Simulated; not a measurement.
In plane-wave PAW PBEsol, Ti2BiN in the hexagonal phase (P6_3/mmc; Ti on 4f, Bi on 2c, N on 2a) relaxes to a = 3.266 Å, c = 12.991 Å. N has 6 nearest neighbours from 2.12 Å (octahedral). Against the elements it lies at -1.03 eV/atom, with no fitted shifts.

Electronic character: metallic (no gap). Gap from PBEsol with spin–orbit coupling: none (metallic). The magnetic state found is non-magnetic (starting moments vanished).

An equation-of-state fit gives a bulk modulus of 133 GPa. The relaxed-ion elastic constants in GPa are C11 = 244, C12 = 138, C13 = 74.0, C33 = 205, C44 = 65.6. The elastic constants imply a Debye temperature near 360 K.

The start of the workflow was typed in or built on a structure type; neither database checked (COD, Materials Project) lists it. Whether it is the stable phase at ambient conditions was not checked. Symmetry was held in the PBEsol relaxation; whether a distortion lowers the energy is not shown. The workflow began spin-polarised and lost its moments. As this level gives no gap, shear constants depend on the k-mesh and smearing (Fermi–Dirac, 0.1 eV here). On the denser mesh and wider smearing of the elastic run this cell carries a stress of 0.6 GPa. The references are the lowest solids computed at this level, not always the standard phases (solids in place of the gases). Scalar-relativistic: spin–orbit coupling is off unless named, which matters more the heavier the elements.

Potentials: the later of the program's two PAW sets.
